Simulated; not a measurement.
Au:
```
CELL_PARAMETERS angstrom
      4.47485     0.00000     0.00000
     -2.23742     3.87533     0.00000
      0.00000     0.00000    26.00000
ATOMIC_POSITIONS crystal
  Au 0.33333 0.66667 0.50000
  Au 0.66667 0.33333 0.50000
```
The layer is periodic in x and y and isolated along z.

Relaxed with PBE.

Question: Tabulate the total density of states from the unnamed program at the PBE level (PAW).

Answer: States/eV per cell of 2 atoms, means over 0.25 eV bins, energy of the bin centre from the Fermi level.

| E (eV) | total |
|---|---|
| -5.55 | 0.00 |
| -5.30 | 0.75 |
| -5.05 | 1.14 |
| -4.80 | 5.62 |
| -4.55 | 0.49 |
| -4.30 | 7.08 |
| -4.05 | 6.24 |
| -3.80 | 1.77 |
| -3.55 | 3.47 |
| -3.30 | 5.27 |
| -3.05 | 5.95 |
| -2.80 | 2.31 |
| -2.55 | 1.24 |
| -2.30 | 4.57 |
| -2.05 | 9.71 |
| -1.80 | 10.07 |
| -1.55 | 4.48 |
| -1.30 | 8.59 |
| -1.05 | 4.87 |
| -0.80 | 1.69 |
| -0.55 | 1.45 |
| -0.30 | 1.00 |
| -0.05 | 0.28 |
| 0.20 | 0.66 |
| 0.45 | 0.85 |
| 0.70 | 0.62 |
| 0.95 | 0.54 |
| 1.20 | 0.49 |
| 1.45 | 0.45 |
| 1.70 | 0.41 |
| 1.95 | 0.38 |
| 2.20 | 0.41 |
| 2.45 | 0.73 |
| 2.70 | 1.03 |
| 2.95 | 1.09 |
| 3.20 | 1.26 |
| 3.45 | 0.82 |
| 3.70 | 1.39 |
| 3.95 | 1.39 |
| 4.20 | 1.19 |
| 4.45 | 1.50 |
| 4.70 | 1.65 |

Space group P6/mmm (flat honeycomb). The layer was typed in or built on a layer type; whether it exists free-standing was not checked. It is flat by the symmetry kept. The cell was relaxed with PBE under the symmetry of its start; whether a distortion lowers the energy is not shown. Spin–orbit coupling is left out wherever it is not named.

Potentials: the later of the program's two PAW sets.
